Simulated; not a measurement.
Data:

CdTe:
Space group F-43m (No. 216); a = 6.6183 Å, b = 6.6183 Å, c = 6.6183 Å, α = 90.00°, β = 90.00°, γ = 90.00°

```json
[
 {"atom": "Te", "site": "4c", "symmetry": "-43m", "x": "0.2500", "y": "0.2500", "z": "0.2500"},
 {"atom": "Cd", "site": "4a", "symmetry": "-43m", "x": "0.0000", "y": "0.0000", "z": "0.0000"}
]
```
(The calculation used a cell of 2 atoms; values per cell refer to that cell.)

This is the PBE-relaxed structure.

### Question
All from PBE in a plane-wave PAW code, unless another level is named. Predict the hole effective mass, band 3 of 3 at the edge.

### Answer
0.053 along [100], 0.050 along [110], 0.049 along [111] (mₑ).

### Question
Give the hole effective mass, band 1 of 3 at the edge.

### Answer
0.57 along [100], 2.8 along [110], 1.2 along [111] (mₑ).

### Question
Next, the formation energy from the elements (no fitted shifts)?

### Answer
-0.46 eV/atom.

Symmetry was held in the PBE relaxation. The references are the lowest solids computed at this level, not always the standard phases. Scalar-relativistic: spin–orbit coupling is off unless named, which matters more the heavier the elements.

Potentials: the later of the program's two PAW sets.

Edges and masses are those of Kohn–Sham bands, whose gap is no quasiparticle gap.
